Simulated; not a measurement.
**Question.** Name crystals whose computed values (the unnamed program at the PBEsol level (PAW)) fall in these windows: highest Γ mode, no LO–TO term (cm⁻¹) 940 to 1200; B₀ by P(V) fit (GPa) 200 to 260; G_Hill (GPa) 110 to 160.

**Answer.** 

```csv
crystal,"highest Γ mode, no LO–TO term (cm⁻¹)",B₀ by P(V) fit (GPa),G_Hill (GPa)
"Si3N4, P31c (Pearson symbol hP28)",1013,226,130
"AlBN2, P3m1 (B on 1b, N on 1b, Al on 1c, N on 1c)",1017,249,141
"Si3N4, P6_3/m (Si on 6h, N on 2d, N on 6h)",1041,242,118
```
Others may fit too.

Typed or built starts, not in the databases checked: AlBN2, P3m1 (B on 1b, N on 1b, Al on 1c, N on 1c). Not the usual ambient phase: Si3N4, P31c (Pearson symbol hP28). All cells were relaxed under the symmetry of their starts (and spin orders); stability against distortions was not tested throughout.

Potentials: the earlier of the program's two PAW sets. The files were generated under PBE; for other functionals the program regenerates the frozen cores, and for LDA and PBEsol the local potential too.
